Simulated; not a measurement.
Input file for the program:

Input:
```yaml
crystal:
  lattice:
    - [3.8724155773, 0.0, 0.0]
    - [0.0, 5.5255447959, 0.0]
    - [0.0, 0.0, 62.0]
  periodic: [true, true, false]
  atoms:
    - { symbol: Si, position: [0.75, 0.8773962227, 0.3756225407] }
    - { symbol: Si, position: [0.25, 0.1226037773, 0.3756225407] }
    - { symbol: Si, position: [0.25, 0.3752424762, 0.4065128414] }
    - { symbol: Si, position: [0.75, 0.6247575238, 0.4065128414] }
    - { symbol: Si, position: [0.75, 0.8750857428, 0.4376498391] }
    - { symbol: Si, position: [0.25, 0.1249142572, 0.4376498391] }
    - { symbol: Si, position: [0.25, 0.3750708721, 0.468822377] }
    - { symbol: Si, position: [0.75, 0.6249291279, 0.468822377] }
    - { symbol: Si, position: [0.75, 0.8750881921, 0.5] }
    - { symbol: Si, position: [0.25, 0.1249118079, 0.5] }
    - { symbol: Si, position: [0.25, 0.3750708721, 0.531177623] }
    - { symbol: Si, position: [0.75, 0.6249291279, 0.531177623] }
    - { symbol: Si, position: [0.75, 0.8750857428, 0.5623501609] }
    - { symbol: Si, position: [0.25, 0.1249142572, 0.5623501609] }
    - { symbol: Si, position: [0.25, 0.3752424762, 0.5934871586] }
    - { symbol: Si, position: [0.75, 0.6247575238, 0.5934871586] }
    - { symbol: Si, position: [0.75, 0.8773962227, 0.6243774593] }
    - { symbol: Si, position: [0.25, 0.1226037773, 0.6243774593] }
    - { symbol: H, position: [0.75, 0.7183241018, 0.3558324121] }
    - { symbol: H, position: [0.25, 0.2816758982, 0.3558324121] }
    - { symbol: H, position: [0.75, 0.7183241018, 0.6441675879] }
    - { symbol: H, position: [0.25, 0.2816758982, 0.6441675879] }
kpoints:
  mp_grid: { grid: [10, 6, 1] }
basis: { xc_grid: 2 }
hamiltonian:
  xc: pbe
  pseudopotentials: { kind: paw }
scf:
  occupations: { method: gaussian, width: 0.005 }
relax:
  f_tol: 0.005
  max_steps: 150
output:
  eigenvalues: true
  stress: true
  write_potential: true
  volumetric_format: []
```

Output (shortened):

```
WARN output.stress: scf.convergence.dr2_threshold = 2.5e-8 eV (the default of a walk held to its f_tol) is looser than the 2.2e-9 eV advised for a printed …
Pseudopotential: Si, paw, valence charge 4
Pseudopotential: H, paw, valence charge 1
Functional definition: PBE
Crystal: 22 atoms, lattice volume = 1326.627 Å³
Basis set: ecut = 420 eV, 26045 PW (Γ), exchange–correlation on 54×80×864 points (8 copies of the dense FFT grid, shifted against one another)
Bands: 60, of which v1, the nominal top of the filled ones, is band 38 counted from 1 (37 counted from 0)
Symmetry: 8 space group operations
Space group: Pmma (ITA 51), of the structure as read, at distance tolerance 1.1e-4 Å
k-points: 24 of 60
SCF 1 converged in 9 iterations: F = -11507.696975 eV  dr2 = 9.05e-10
relax step   1: F+E_penalty+E_count = -11507.69697525 eV  Δ(F+E_penalty+E_count) = +0.000e0 eV  max|allowed force component| = 6.817e-2 eV/Å  Δτ_max = 0.0000 Å  (9 SCF iters, dr2 threshold 6.25e-7 eV, accepted)
Crystal: 22 atoms, lattice volume = 1326.627 Å³
SCF 2 converged in 7 iterations: F = -11507.701945 eV  dr2 = 1.41e-7
relax step   2: F+E_penalty+E_count = -11507.70194479 eV  Δ(F+E_penalty+E_count) = -4.970e-3 eV  max|allowed force component| = 3.379e-2 eV/Å  Δτ_max = 0.0303 Å  (7 SCF iters, dr2 threshold 2.90e-7 eV, accepted)
Crystal: 22 atoms, lattice volume = 1326.627 Å³
SCF 3 converged in 6 iterations: F = -11507.702276 eV  dr2 = 3.50e-8
relax step   3: F+E_penalty+E_count = -11507.70227641 eV  Δ(F+E_penalty+E_count) = -3.316e-4 eV  max|allowed force component| = 3.709e-3 eV/Å  Δτ_max = 0.0072 Å  (6 SCF iters, dr2 threshold 7.14e-8 eV, accepted)
Crystal: 22 atoms, lattice volume = 1326.627 Å³
SCF 4 converged in 2 iterations: F = -11507.702276 eV  dr2 = 1.42e-8
relax step   4: F+E_penalty+E_count = -11507.70227642 eV  Δ(F+E_penalty+E_count) = -1.131e-8 eV  max|allowed force component| = 3.711e-3 eV/Å  Δτ_max = 0.0000 Å  (2 SCF iters, accepted)
WARN: The output density's exchange-correlation potential varies sharply where the density is thin …
SCF converged after 2 iterations
Stability not checked: this state was not tested for a lower state beside it, because too few of the mixer's solves of this state at the end of the SCF gave a …
Free energy (F): -11507.702276 eV
Harris-Foulkes:  -11507.702276 eV  (|F-HF|=2.04e-9)
Internal energy: -11507.702276 eV  (E = F + TS)
E sigma→0 (E₀):  -11507.702276 eV
Fermi energy:    -4.246984 eV
--- Per-component energies (eV) ---
  E_band       = -732.245784
  E_kinetic    = 772.797428
  E_local      = -230407.689059  (includes V_loc(G=0)·N_el)
  E_nonlocal   = 471.563916
  E_hartree    = 114680.010286
  E_xc         = -1024.940311
  E_vxc        = -881.777846  (∫ρ·V_xc dr)
  E_paw        = -9232.140318  (= ΣΔE_a)
  E_vpaw       = -47.168007  (= ΣTr[D̂ρ^β])
  E_aug_tail   = -0.004754  (compensation charges beyond the density's cutoff)
  E_ewald      = 113232.700534
  E_smearing   =  0.000000  (= −TS)
  E_closure    = 0.000000  (closes the sum)
  Σ components = -11507.702276   (vs F -11507.702276, Δ=0.00e0)
--- Forces (eV/Å), atoms counted from 1 ---
  atom   1  Si     0.00000000    -0.00371069     0.00257485
  atom   2  Si     0.00000000     0.00371069     0.00257485
  atom   3  Si     0.00000000     0.00005442    -0.00344260
  atom   4  Si     0.00000000    -0.00005442    -0.00344260
  atom   5  Si     0.00000000     0.00086480     0.00036641
  atom   6  Si     0.00000000    -0.00086480     0.00036641
  atom   7  Si     0.00000000    -0.00108260     0.00038003
  atom   8  Si     0.00000000     0.00108260     0.00038003
  atom   9  Si     0.00000000    -0.00063743     0.00000000
  atom  10  Si     0.00000000     0.00063743     0.00000000
  atom  11  Si     0.00000000    -0.00108260    -0.00038003
  atom  12  Si     0.00000000     0.00108260    -0.00038003
  atom  13  Si     0.00000000     0.00086480    -0.00036641
  atom  14  Si     0.00000000    -0.00086480    -0.00036641
  atom  15  Si     0.00000000     0.00005442     0.00344260
  atom  16  Si     0.00000000    -0.00005442     0.00344260
  atom  17  Si     0.00000000    -0.00371069    -0.00257485
  atom  18  Si     0.00000000     0.00371069    -0.00257485
  atom  19  H      0.00000000    -0.00007019     0.00076805
  atom  20  H      0.00000000     0.00007019     0.00076805
  atom  21  H      0.00000000    -0.00007019    -0.00076805
  atom  22  H      0.00000000     0.00007019    -0.00076805
  max |Σ_I F_I| component: 2.08e-17 eV/Å
--- 2D stress c σ (N/m, compression-positive) ---
       -0.639541       0.000000       0.000000
        0.000000      -1.906429       0.000000
        0.000000       0.000000       0.000000
  P = ½ c Tr σ = -1.2730 N/m
--- Band table (eV; the first three rows and the last of 24) ---
  k-point 0: bands = ["-16.3239", "-16.0826", "-15.6804", "-15.1387", "-14.4933", "-13.7962", "-13.1403", "-12.6687", "-12.4498", "-12.3440", "-12.1160", "-11.7245", "-11.1765", "-10.4772", "-9.6251", "-9.2550", "-9.1994", "-8.6993", "-8.6170", "-8.4368", …
  k-point 1: bands = ["-16.2080", "-15.9702", "-15.5758", "-15.0511", "-14.4453", "-13.8550", "-13.5440", "-13.4561", "-13.4308", "-11.5611", "-11.4734", "-11.2292", "-11.1375", "-10.8044", "-10.0701", "-9.2387", "-8.9556", "-8.8119", "-8.2759", "-8.1881", …
  k-point 2: bands = ["-15.8624", "-15.6365", "-15.2695", "-14.8087", "-14.5165", "-14.3463", "-14.3396", "-14.0870", "-14.0379", "-11.5179", "-11.3750", "-11.0969", "-10.7455", "-10.4397", "-9.9101", "-9.8679", "-8.9520", "-8.3561", "-8.2300", "-7.7053", …
  k-point 23: bands = ["-14.0833", "-14.0833", "-13.8566", "-13.8566", "-13.4790", "-13.4790", "-12.9747", "-12.9747", "-12.3885", "-12.3885", "-11.8123", "-11.8123", "-11.4615", "-11.4615", "-11.4073", "-11.4073", "-11.3647", "-11.3647", "-8.8762", …
  ° read free of the cell's end (the report's vacuum.weakly_bound_levels)
--- Relaxed structure (4 steps of the walk, 4 accepted, 0 SCFs on fresh bases) ---
  F+E_penalty+E_count = -11507.70227642 eV   max|allowed force component| = 3.711e-3 eV/Å
  cell:  # Å, volume = 1326.6268 Å³
    - [3.8724155773, 0.0, 0.0]
    - [0.0, 5.5255447959, 0.0]
    - [0.0, 0.0, 62.0]
  atoms:
    - { symbol: Si, position: [0.7499999999999999, 0.8781896947064995, 0.37612541396161514] }
    - { symbol: Si, position: [0.24999999999999997, 0.12181030529350056, 0.37612541396161514] }
    - { symbol: Si, position: [0.24999999999999997, 0.3757262666142151, 0.4068186046479659] }
    - { symbol: Si, position: [0.7499999999999999, 0.624273733385785, 0.4068186046479659] }
    - { symbol: Si, position: [0.7499999999999999, 0.875294154846212, 0.4378404118242549] }
    - { symbol: Si, position: [0.24999999999999997, 0.12470584515378803, 0.4378404118242549] }
    - { symbol: Si, position: [0.24999999999999997, 0.3752702868933558, 0.4689164111987634] }
    - { symbol: Si, position: [0.7499999999999999, 0.6247297131066443, 0.4689164111987634] }
    - { symbol: Si, position: [0.7499999999999999, 0.8752778990577421, 0.5] }
    - { symbol: Si, position: [0.24999999999999997, 0.12472210094225798, 0.5] }
    - { symbol: Si, position: [0.24999999999999997, 0.3752702868933558, 0.5310835888012365] }
    - { symbol: Si, position: [0.7499999999999999, 0.6247297131066443, 0.5310835888012365] }
    - { symbol: Si, position: [0.7499999999999999, 0.875294154846212, 0.5621595881757451] }
    - { symbol: Si, position: [0.24999999999999997, 0.12470584515378803, 0.5621595881757451] }
    - { symbol: Si, position: [0.24999999999999997, 0.3757262666142151, 0.5931813953520342] }
    - { symbol: Si, position: [0.7499999999999999, 0.624273733385785, 0.5931813953520342] }
    - { symbol: Si, position: [0.7499999999999999, 0.8781896947064995, 0.6238745860383849] }
    - { symbol: Si, position: [0.24999999999999997, 0.12181030529350056, 0.6238745860383849] }
    - { symbol: H, position: [0.7499999999999999, 0.7239294928858148, 0.3561289318704206] }
    - { symbol: H, position: [0.24999999999999997, 0.2760705071141851, 0.3561289318704206] }
    - { symbol: H, position: [0.7499999999999999, 0.7239294928858148, 0.6438710681295793] }
    - { symbol: H, position: [0.24999999999999997, 0.2760705071141851, 0.6438710681295793] }
```

Cost: very roughly 16 core-minutes on shared cores.

This run is a variant of the relaxed cell: strain +0 % along x, +1 % along y, atoms relaxed.

The layer was typed in or built on a layer type; whether it exists free-standing was not checked. The strained cell keeps its size and symmetry.

Potentials: the later of the program's two PAW sets.

The program is a plane-wave DFT code.
